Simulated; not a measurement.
Ti3AlC: from a starting cell to a relaxed one

The start is a database structure of Ti3AlC (Materials Project). A full variable-cell relaxation at zero pressure is run with PBEsol (plane waves to 420 eV, PAW, scalar-relativistic). The first steps use a coarse 6×6×6 k-mesh.

Input geometry:
```yaml
crystal:
  lattice:
    - [4.16994, 0.00000, 0.00000]
    - [0.00000, 4.16994, 0.00000]
    - [0.00000, 0.00000, 4.16994]
  atoms:
    - { symbol: Ti, position: [0.50000, 0.50000, 0.00000] }
    - { symbol: Ti, position: [0.00000, 0.50000, 0.50000] }
    - { symbol: Ti, position: [0.50000, 0.00000, 0.50000] }
    - { symbol: Al, position: [0.00000, 0.00000, 0.00000] }
    - { symbol: C, position: [0.50000, 0.50000, 0.50000] }
```

Problem. How large is the pressure on the unrelaxed cell, and of which sign?

Solution. -3 GPa (negative: the cell is under tension).

Problem. By how much does the energy per atom fall from start to end?

Solution. Under 0.01 eV/atom.

Problem. How do the shortest distances between atoms change?

Solution. The closest pairs of elements (up to four, under 3.6 Å), start → end: C–Ti 2.08 → 2.07 Å; Ti–Ti 2.95 → 2.93 Å; Al–Ti 2.95 → 2.93 Å; Al–C 3.61 → 3.59 Å.

The space group stays Pm-3m (No. 221) (the run could not lower it); the end is anti-perovskite type, with 5 atoms in the primitive cell. Final values are on a 11×11×11 k-mesh of the relaxed cell. No spin polarisation in the result. The relaxed primitive cell holds an odd number of electrons. A magnetic state may lie lower.

The run could not lose the symmetry of its start.

All atoms sit on sites fixed by symmetry, so only the cell could relax.

The relaxation started from an entry of Materials Project.
